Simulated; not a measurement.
Tc (hcp (Mg type), space group No. 194) at seven volumes, the unnamed program at the r²SCAN level (PAW), shape and atoms relaxed at each. One row is withheld.

```json
[
 {"V (Å³/atom)": "12.927", "P (GPa)": "37.07"},
 {"V (Å³/atom)": "13.353", "P (GPa)": "22.67"},
 {"V (Å³/atom)": "13.779", "P (GPa)": "10.42"},
 {"V (Å³/atom)": "14.206", "P (GPa)": "0.00"},
 {"V (Å³/atom)": "14.632", "P (GPa)": "-8.86"},
 {"V (Å³/atom)": "15.058", "P (GPa)": "?"},
 {"V (Å³/atom)": "15.484", "P (GPa)": "-22.73"}
]
```

Q: Fit the shown pressures and predict the withheld one.

A: P = (3/2)B₀(x^(7/2) − x^(5/2))[1 + (3/4)(B′ − 4)(x − 1)] with x = (V₀/V)^(2/3). Least squares on the six rows gives V₀ = 14.206 Å³/atom, B₀ = 319 GPa, B′ = 4.41. At V = 15.058, x = 0.9619 and P = -16.34 GPa. The run itself gave -16.37 GPa.

Space group P6_3/mmc (hcp (Mg type)). The cell was relaxed with r²SCAN under the symmetry of its start. A phonon run at this level gives one imaginary optical mode at Γ (54i cm⁻¹), although hcp is the structure that technetium really has at ambient conditions. No spin polarisation was allowed.

Potentials: the later of the program's two PAW sets.
